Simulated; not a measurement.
Li2ZrO3 in space group C2/c (No. 15; Pearson symbol mS24) at seven volumes, DFT-r²SCAN with PAW potentials, shape and atoms relaxed at each. One row is withheld.

```csv
V (Å³/atom),P (GPa)
9.202,12.16
9.505,7.24
9.809,?
10.112,0.00
10.416,-2.52
10.719,-4.46
11.022,-6.00
```

Problem. Fit the shown pressures and predict the withheld one.

Solution. P = (3/2)B₀(x^(7/2) − x^(5/2))[1 + (3/4)(B′ − 4)(x − 1)] with x = (V₀/V)^(2/3). Least squares on the six rows gives V₀ = 10.114 Å³/atom, B₀ = 93.9 GPa, B′ = 6.79. At V = 9.809, x = 1.0206 and P = 3.19 GPa. The run itself gave 3.22 GPa.

The workflow started from a Materials Project entry (that database holds measured and hypothetical structures alike); the Crystallography Open Database files this formula in space group No. 15, but the cells were not matched. Whether it is the stable phase at ambient conditions was not checked. The r²SCAN relaxation kept the symmetry of its start; its stability against distortions is not shown here. No spin polarisation was allowed.

Potentials: the later of the program's two PAW sets.
